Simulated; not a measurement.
## Migration: a Sn vacancy in rutile SnO2, 71 atoms, charge −4

Computed with an electronic-structure code, DFT, PBEsol, PAW, plane waves.

Command:

```sh
dft run in.yaml --threads 4 --pin off --max-ram 61750MiB --runs-dir r --events-out ev --progress --plain --backend cuda --devices 0, --max-vram 37GiB
```

The input less its lattice and atoms:

```yaml
crystal:
  symmetry: { detect: false }
kpoints:
  mp_grid: { grid: [1, 1, 1], shift: [0.25, 0.25, 0.25] }
hamiltonian:
  xc: pbesol
total_charge: -4
scf:
  occupations: { method: fermi_dirac, width: 0.01 }
neb:
  images: 5
  f_tol: 0.06
  max_iterations: 90
  relax_end_points: true
```

First end, relaxed:

```xyz
71
Lattice="9.5381 0.0000 0.0000 0.0000 9.5381 0.0000 0.0000 0.0000 9.6363" Properties=species:S:1:pos:R:3 pbc="T T T"
Sn    9.5363    9.5375    0.0086
Sn    9.5362    9.5374    3.2128
Sn    9.5360    9.5373    6.4169
Sn    9.5363    4.7684    9.6336
Sn    9.5361    4.7684    3.2127
Sn    9.5361    4.7683    6.4282
Sn    4.7672    9.5375    9.6336
Sn    4.7671    9.5374    3.2128
Sn    4.7671    9.5373    6.4283
Sn    4.7678    4.7691    0.0844
Sn    4.7664    4.7676    6.3411
Sn    2.4279    2.4292    1.6458
Sn    2.4275    2.4288    4.7815
Sn    2.3753    2.3766    8.0318
Sn    2.4155    7.1207    1.5997
Sn    2.4149    7.1201    4.8257
Sn    2.4046    7.1311    8.0309
Sn    7.1193    2.4166    1.5997
Sn    7.1188    2.4160    4.8257
Sn    7.1297    2.4056    8.0309
Sn    7.1068    7.1080    1.6441
Sn    7.1063    7.1076    4.7797
Sn    7.1588    7.1600    8.0300
O     1.4629    1.4633    0.0201
O     1.4251    1.4251    3.2132
O     1.4627    1.4629    6.4071
O     1.3760    6.2850    9.6048
O     1.3981    6.2750    3.2126
O     1.3739    6.2867    6.4575
O     6.2850    1.3759    9.6047
O     6.2746    1.3984    3.2126
O     6.2867    1.3737    6.4576
O     6.2485    6.2483    9.6168
O     6.2623    6.2618    3.2113
O     6.2476    6.2474    6.4431
O     3.2866    3.2894    9.6187
O     3.2719    3.2749    3.2142
O     3.2856    3.2885    6.4451
O     3.2478    8.1629    9.6042
O     3.2597    8.1382    3.2129
O     3.2494    8.1607    6.4571
O     8.1602    3.2502    9.6043
O     8.1360    3.2618    3.2128
O     8.1582    3.2518    6.4570
O     8.0716    8.0737    0.0185
O     8.1093    8.1116    3.2123
O     8.0713    8.0733    6.4054
O     0.9160    3.8557    1.5954
O     0.9150    3.8551    4.8305
O     0.9493    3.8697    8.0309
O     0.9330    8.6015    1.5942
O     0.9331    8.6017    4.8313
O     0.9160    8.6185    8.0309
O     5.7508    3.7863    1.4785
O     5.7465    3.7818    4.9472
O     5.6821    3.8524    8.0309
O     5.6794    8.6194    1.5950
O     5.6788    8.6185    4.8301
O     5.6647    8.5848    8.0309
O     3.8555    0.9182    1.5954
O     3.8550    0.9174    4.8305
O     3.8696    0.9519    8.0309
O     3.7876    5.7546    1.4785
O     3.7831    5.7502    4.9472
O     3.8521    5.6843    8.0309
O     8.6012    0.9351    1.5942
O     8.6014    0.9353    4.8313
O     8.6185    0.9183    8.0309
O     8.6191    5.6815    1.5949
O     8.6182    5.6809    4.8302
O     8.5849    5.6670    8.0309
```

The last end differs by the jump below and was relaxed too.

Atom 22 (Sn) jumps. The converged band:

| image | path length (Å) | energy (eV) | x of the mover (Å) | y (Å) | z (Å) |
| --- | --- | --- | --- | --- | --- |
| 0 | 0.00 | 0.000 | 7.106 | 7.108 | 4.780 |
| 1 | 0.83 | 0.558 | 6.762 | 6.751 | 4.694 |
| 2 | 1.66 | 1.054 | 6.313 | 6.209 | 4.615 |
| 3 | 2.49 | 1.813 | 6.186 | 5.703 | 4.398 |
| 4 | 3.32 | 2.763 | 5.883 | 5.251 | 3.916 |
| 5 | 4.33 | 1.076 | 5.174 | 4.966 | 3.433 |
| 6 | 5.35 | 0.014 | 4.801 | 4.802 | 3.207 |

Highest image (4):

```xyz
71
Lattice="9.5381 0.0000 0.0000 0.0000 9.5381 0.0000 0.0000 0.0000 9.6363" Properties=species:S:1:pos:R:3 pbc="T T T"
Sn    0.0179    0.0410    9.6245
Sn    0.0300    9.4594    3.1938
Sn    0.0116    9.4617    6.4257
Sn    9.5119    4.7671    9.6069
Sn    9.5136    4.7878    3.2014
Sn    9.4019    4.8272    6.3376
Sn    4.7253    0.0376    9.6130
Sn    4.8243    9.4642    3.2287
Sn    4.7626    9.5052    6.3718
Sn    4.8220    4.8292    0.2354
Sn    4.6922    4.7610    6.6212
Sn    2.4313    2.4397    1.6765
Sn    2.3680    2.3914    4.7964
Sn    2.3545    2.4077    8.0552
Sn    2.3927    7.1202    1.5809
Sn    2.4744    7.0940    4.7940
Sn    2.3560    7.1382    8.0316
Sn    7.1238    2.4003    1.6366
Sn    7.2089    2.2444    4.8567
Sn    7.1465    2.3955    8.0592
Sn    7.2804    7.3209    1.5129
Sn    5.8831    5.2513    3.9161
Sn    7.1079    7.1476    7.8400
O     1.4596    1.5249    0.0389
O     1.3684    1.4564    3.2008
O     1.4299    1.4866    6.4298
O     1.3199    6.3118    9.6008
O     1.4026    6.2712    3.2313
O     1.4317    6.2118    6.3834
O     6.1778    1.5240    0.0114
O     6.2365    1.4453    3.2361
O     6.2319    1.4403    6.4804
O     6.2543    6.3143    9.5785
O     5.8775    6.7303    2.7963
O     6.1654    6.0755    6.3898
O     3.3776    3.2679    0.0349
O     3.2633    3.2909    3.2635
O     3.2872    3.3091    6.4645
O     3.3251    8.0712    9.6113
O     3.2955    8.0698    3.1829
O     3.3201    8.0056    6.4435
O     8.0868    3.2933    0.0137
O     8.0895    3.2442    3.2495
O     8.1079    3.2320    6.4485
O     8.1500    8.0950    9.4886
O     8.2264    8.0612    3.0700
O     8.2115    8.0307    6.4804
O     0.8993    3.8705    1.5918
O     0.9127    3.8873    4.8296
O     0.9119    3.8877    7.9961
O     1.0253    8.6600    1.5356
O     1.0457    8.6226    4.8268
O     1.0571    8.7180    8.0497
O     5.8608    4.0074    1.8361
O     5.7214    3.6699    5.0309
O     5.6684    3.8364    8.1900
O     5.7970    8.8055    1.5071
O     5.6603    8.6433    4.8304
O     5.6691    8.6405    8.0116
O     3.8232    0.8909    1.6357
O     3.7838    0.9207    4.8193
O     3.8148    0.9277    7.9934
O     3.6445    5.6195    1.5833
O     3.9971    5.6568    4.8591
O     3.7514    5.6519    8.1759
O     8.6052    0.9479    1.5737
O     8.6733    0.8795    4.8257
O     8.6509    0.9780    8.0352
O     8.5513    5.6517    1.5740
O     8.3028    5.4723    4.6786
O     8.5430    5.6305    7.9984
```

(1) What are the barriers forward and back?

Time: 3.7 min of wall time on one NVIDIA H100 with 4 processor threads, on a host shared with other runs; peak host memory 1.7 GiB.

Results:

(1) 2.763 eV forward and 2.749 eV back, at the single k point (¼, ¼, ¼) without its symmetry partners and without charge corrections. The one k point singles out an axis, so the ends can be distorted along it and jumps that symmetry makes equal can differ. The highest image climbed; that it is a first-order saddle isn't proved.
